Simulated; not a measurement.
# Is this HfB stable against decomposition?

These are results of an electronic-structure code, DFT PBE, scalar-relativistic, plane waves, PAW, not measurements. All cells share a 420 eV cutoff and Γ-centred k meshes spaced at most about 0.3 Å⁻¹ (about 0.25 or finer for metals, 2π included). No spin polarisation.

Formation energies are uncorrected and refer to the elements' standard structures at the same level.

All energies are static (0 K, no zero-point motion). Spin–orbit coupling, which can matter for Hf, is left out.

The competitors are the elements and 4 reference phases of this chemical system (from databases or known types: HfB, HfB12, HfB2, HfB3), relaxed at the same level; other known phases may be missing.

The candidate was reached from: random cell.

```
Hf B
1.0
     2.21965    1.28152    1.58978
    -2.21965    1.28152    1.58978
     0.00000   -2.56303    1.58978
Hf B
1 1
Cartesian
  0.0000 0.0000 2.3847
  0.0000 0.0000 0.0000
```

The lowest competing mixture at this composition:

| phase | space group | source | share of atoms | ΔE_f (eV/atom) |
| --- | --- | --- | --- | --- |
| Hf | - | element | 0.2500 | -0.0012 |
| HfB2 | P6/mmm (No. 191) | COD | 0.7500 | -1.008 |

The lowest database cell of Hf (-0.0012) lies slightly below the reference, hence the non-zero entry.

Problem. What are the hull's energy here, the candidate's formation energy and its margin?

Solution. The hull lies at -0.756 eV/atom, the weighted sum of the last column. The candidate has 0.123 eV/atom, which is 0.88 eV/atom above it. The candidate matches no cell in the subsets of the Crystallography Open Database and the Materials Project at hand. A phase this far over the hull is unlikely to be made. Shaken at random and relaxed again it fell by 0.54 eV/atom, so it probably isn't a firm minimum. The Crystallography Open Database lists this formula in another space group (No. 225).
